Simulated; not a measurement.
hypothetical Ga (space group Fmmm)

```
Ga
1.0
    0.00000     2.53017     5.12954
    1.37132     0.00000     5.12954
    1.37132     2.53017     0.00000
Ga
2
Direct
  0.87095   0.87095   0.12905
  0.12905   0.12905   0.87095
```

This relaxed cell (volume V₀) is scaled evenly in all directions, its shape held. The atoms relax within the cell's symmetry.

Method: r2SCAN+rVV10 (plane waves to 500 eV, PAW, scalar-relativistic). k mesh 20×20×20 (Γ-centred), Fermi-Dirac smearing 0.05 eV. Energies are smeared free energies. Compression counts positive. With the shape held, the modulus is that of even scaling; a crystal free to change shape is softer. Ga was placed on the black-P prototype; in this space group it isn't among the measured cells at hand, so it is a hypothetical phase, unless it forms under other conditions. Ga was relaxed with its symmetry unable to fall. The relaxation of Ga began in Cmce and ended in this group. The zero of ΔE is the relaxed starting cell. The last digit holds for this mesh only.

| V (Å³/atom) | ΔE (meV/atom) |
|---|---|
| 16.730 | 14.2 |
| 16.944 | 8.9 |
| 17.157 | withheld |
| 17.371 | 2.1 |
| 17.584 | 0.5 |
| 17.798 | 0.0 |
| 18.011 | 0.5 |
| 18.225 | 1.9 |
| 18.439 | 4.2 |
| 18.652 | 7.3 |
| 18.866 | 11.2 |

Problem. Fit a third-order Birch-Murnaghan form (E₀, V₀, B₀, B₀′ free) to the given rows and predict ΔE at V = 17.157.

Solution. Least squares on the 10 given rows: ΔE = E₀ + (9V₀B₀/16)·y²·[2 + (B₀′ − 4)y], y = (V₀/V)^(2/3) − 1, with V₀ = 17.799 Å³/atom, B₀ = 62.87 GPa (160.2 GPa = 1 eV/Å³; the term in eV is multiplied by 1000), B₀′ = 4.82, E₀ = -0.01 meV/atom; root-mean-square residual 0.02 meV/atom. At 17.157 the fit gives 4.9 meV/atom; the calculation gives 4.9 meV/atom, the same to the digits shown. For the pressure the fit gives 2.5 GPa against the computed 2.5 GPa.

(Under strain, the slope of the energy per volume gives the stress and its curvature an elastic modulus.)
